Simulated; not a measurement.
Which compounds prefer wurtzite, which zinc blende?

A short materials screen. The same compounds were relaxed in two structure types, A (wurtzite) and B (zinc blende). The sign of the energy difference maps which chemistry favours which net.

The reference row is InN. Energies compare within a row alone.

Where the numbers come from: energies: PBE, total energy at 0 K with the change to a 700 eV cutoff added (comparable within one formula alone); volumes: PBE, relaxed cell; gaps, gap of B: PBE; electronegativity spread: pymatgen's element table; height above the lowest phase: PBE, against the lowest phase of the formula computed here.

Model: ΔE = E(B) − E(A); volume change = V(B)/V(A) − 1; shift = ΔE − ΔE_ref.

| crystal | E of A (eV/atom) | E of B (eV/atom) | V of A (Å³/atom) | V of B (Å³/atom) | gap of A (eV) | gap of B (eV) | electronegativity spread (Pauling) | lower of the two above the lowest phase (meV/atom) | E(B) − E(A) (meV/atom) | volume change (%) | ΔE against the reference (meV/atom) |
|---|---|---|---|---|---|---|---|---|---|---|---|
| CdS | −4578.917 | −4578.916 | 26.04 | 26.02 | 1.11 | 1.04 | 0.89 | 0 | 1.0 | −0.1 | −9 |
| InN, reference | −2990.815 | −2990.805 | 16.07 | 16.09 | 0.00 | 0.00 | 1.26 | 0 | 10.0 | 0.1 | 0 |
| BBi | −6275.431 | −6275.439 | 20.98 | 21.04 | 0.00 | 0.16 | 0.02 | 0 | −8.0 | 0.3 | −18 |
| AgI | −7552.005 | −7552.005 | 36.42 | 36.40 | 1.37 | 1.34 | 0.73 | 0 | 0.0 | −0.1 | −10 |

Model phases, started by placing the elements on a structure type or from a typed cell, with no claim that they are known: BBi. Runs started from generated or typed cells of the structure named: CdS; InN (for some of its values). No gap (0.00) means none at this level, which can close a small real gap. Spin–orbit coupling is left out unless named; in separate runs it moves the gap by AgI −0.22 eV (r²SCAN); it moves the gap of CdS by under 0.05 eV. The gap of BBi has no such run here; bismuth's spin–orbit coupling is strong, so its 0.16 eV may shrink or close.

Arithmetic for CdS:

- ΔE = 1000 × (−4578.916 − (−4578.917)) = 1.0 meV/atom
- volume change: 100 × (26.02/26.04 − 1) = −0.1 %
- ΔE against the reference: (1.0) − (10.0) = −9 meV/atom

For InN, step by step:

ΔE = 1000 × (−2990.805 − (−2990.815)) = 10.0 meV/atom; volume change: 100 × (16.09/16.07 − 1) = 0.1 %.

In order of ΔE, most in favour of B first: BBi (−8.0 ± 6.9) ≈ AgI (0.0 ± 6.9) ≈ CdS (1.0 ± 6.9) ≈ InN (10.0 ± 6.9). The ± follows from allowances picked for this note (energies 0.004 eV/atom, energies 0.004 eV/atom, 4 meV/atom on the figure itself), carried to first order and added in quadrature; ≈ joins neighbours closer than their two ± added in quadrature.

A is lower for InN; B is lower for BBi; too close to call: CdS, AgI. In these four rows ΔE rises with the electronegativity spread (rank correlation 1.00), but neighbours in the order lie within their ±, so this hints that the more ionic compounds lean to A and doesn't establish a rule.

Phases never computed could lie lower. Vibrational terms are left out. Caveats that name a compound hold for one or both of its types. Rows are a sample of the formulas computed in both types, kept where one of the types is near the lowest computed phase for half the rows or more. Limits of the draw: compounds alone, the lowest cell of each type. As a rule kept out of such tables: 4f compounds, open-shell compounds run without a Hubbard term, cells found unstable in the tests at hand, cells close to a higher symmetry, and runs set to a pressure or over 12 % in volume from the crystal's fullest run.
